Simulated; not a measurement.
InAg₃: stiffness from a series of strains

```xyz
4
Lattice="4.1440 0.0000 0.0000 0.0000 4.1440 0.0000 0.0000 0.0000 4.1440" Properties=species:S:1:pos:R:3 pbc="T T T"
In    0.0000    0.0000    0.0000
Ag    0.0000    2.0720    2.0720
Ag    2.0720    0.0000    2.0720
Ag    2.0720    2.0720    0.0000
```

Atoms are numbered in the order listed.

The cell is COD entry 1510013, as deposited and not checked against the literature; nothing was relaxed.

Spin–orbit coupling is left out, though it moves levels of the heavy atoms by tenths of an eV or more.

These are results of DFT, PBEsol, all-electron LAPW, scalar-relativistic, not measurements.

Settings: a Γ-centred 9×9×9 k mesh, Fermi–Dirac smearing of 0.05 eV, basis error target 0.5 meV/atom, no spin polarisation.

The strain is applied along the Cartesian axes of the cell as listed (the other components stay zero). Fractional coordinates are held (clamped ions).

σ is the change of stress from the unstrained cell, whose pressure is -0.30 GPa (positive in compression); in σ tension is positive, so slopes are stress–strain coefficients at that pressure. In a metal the k mesh adds noise.

Only quantities that a quadratic follows smoothly over the whole series are listed; rougher ones are left out.

```tsv
εzz	σzz (GPa)	σxx (GPa)
-0.0200	-1.86	-2.31
0.0000	0.00	0.00
0.0100	0.80	1.03
0.0200	1.63	1.96
```

(1) Fit the series and read off the stiffness at zero strain.

(2) One run, at εzz = -0.0100, is withheld. Predict its row.

Results:

(1) Least-squares fits y = p0 + p1 x + p2 x² to the rows give σzz (GPa): p1 = 86.9, p2 = -250; σxx (GPa): p1 = 107, p2 = -440. So C11 = 87 GPa and C12 = 107 GPa, which gives B = (C11 + 2 C12)/3 = 100 GPa.

(2) The fits give -0.91, -1.11; the run gave -0.86, -1.13.

Time and hardware: 5 timed runs behind this (inputs of 4 atoms) took 76 s to 1.7 min of wall time each (median 98 s), on one thread of Arm Neoverse V1 or Arm Neoverse V2. Launch command: `dft run input.yaml --threads 1 --pin off --max-ram 4096MiB --backend cpu --events-out ev --progress --plain --runs-dir out`. The hosts were shared with other jobs. The program was a development build.
